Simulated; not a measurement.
## Trial structures of Cs₃YBr₆

Cs₃YBr₆ was placed in 4 structures, taken from a database of computed structures, borrowed from other compounds or built from prototypes, and relaxed with PBEsol and then r2SCAN+rVV10, symmetry kept. Energies are static, from a final single point; gaps are the least over its mesh and special points. Computed values for non-magnetic cells; some structures come from databases, others from prototypes and may be hypothetical.

```
                         start  ends in  volume (Å³/atom)  energy, r2SCAN+rVV10 (meV/atom)  gap, r2SCAN+rVV10 (eV)  shaken (PBEsol)
        Na3AlF6 type (No. 148)      R-3             42.87                                0                    4.85       not tested
database cell Fm-3m (10 atoms)    Fm-3m             45.10                               47                    4.72       not tested
         Cs3YF6 type (No. 139)   I4/mmm             49.43                              108                    4.10       not tested
        Na3YCl6 type (No. 148)      R-3             42.86                                0                    4.85       not tested
```
Energies count from the lowest cell; the last column tells what a randomly displaced small cell does when relaxed without symmetry, which tests only the distortions that fit it.

Of the symmetric cells the lowest is the one started from Na3AlF6 type (No. 148), which ends in R-3 (No. 148), 47 meV an atom below the next (database cell Fm-3m (10 atoms)). Other structures, not tried here, could lie lower.

The start from Na3YCl6 type (No. 148) relaxes into the same structure as Na3AlF6 type (No. 148).

The cells in order of energy (the first three):
- Na3AlF6 type (No. 148): R-3, 42.87 Å³ an atom. Cs has 6 Br at 3.47 Å; Cs has 6 Br at 3.60–3.79 Å; Y has 6 Br at 2.79 Å; Br has 1 Y at 2.79 Å and 3 Cs at 3.47–3.79 Å.
- database cell Fm-3m (10 atoms): Fm-3m, 45.10 Å³ an atom. Around Cs lie 12 Br at 4.31 Å; around Cs lie 6 Br at 3.32 Å; around Y lie 6 Br at 2.77 Å; around Br lie 1 Y at 2.77 Å and 5 Cs at 3.32–4.31 Å.
- Cs3YF6 type (No. 139): I4/mmm, 49.43 Å³ an atom. Cs has 4 Br at 3.57 Å; Cs has 2 Br at 3.43 Å; Y has 6 Br at 2.74–2.86 Å; Br has 1 Y at 2.74 Å and 2 Cs at 3.57 Å; Br has 1 Y at 2.86 Å and 1 Cs at 3.43 Å.

The lowest symmetric cell:
```
Cs Y Br
1.0
     4.41432    2.54861    6.35106
    -4.41432    2.54861    6.35106
     0.00000   -5.09722    6.35106
Cs Y Br
3 1 6
Cartesian
  0.0000 0.0000 0.0000
  0.0000 0.0000 14.1515
  0.0000 0.0000 4.9017
  0.0000 0.0000 9.5266
  2.2590 0.3376 7.9235
  1.4218 -1.7875 11.1297
  0.8371 2.1251 11.1297
  -0.8371 -2.1251 7.9235
  -1.4218 1.7875 7.9235
  -2.2590 -0.3376 11.1297
```

Spin-orbit coupling is left out.

Wall time of the runs with 10 atoms in the input: r2SCAN+rVV10 single point (4 runs), 21 s to 1.7 min each; PBEsol relaxation (4 runs), 21 to 98 s each; r2SCAN+rVV10 relaxation (4 runs), 51 s to 5.1 min each. They ran on 4 threads of various Arm Neoverse and Intel Xeon processors. Launch command: `dft run input.yaml --threads 4 --pin off --max-ram 4608MiB --backend cpu --events-out ev --progress --plain --runs-dir out`. Each time covers all that its run computed. The hosts were shared with other jobs. The program was a development build.
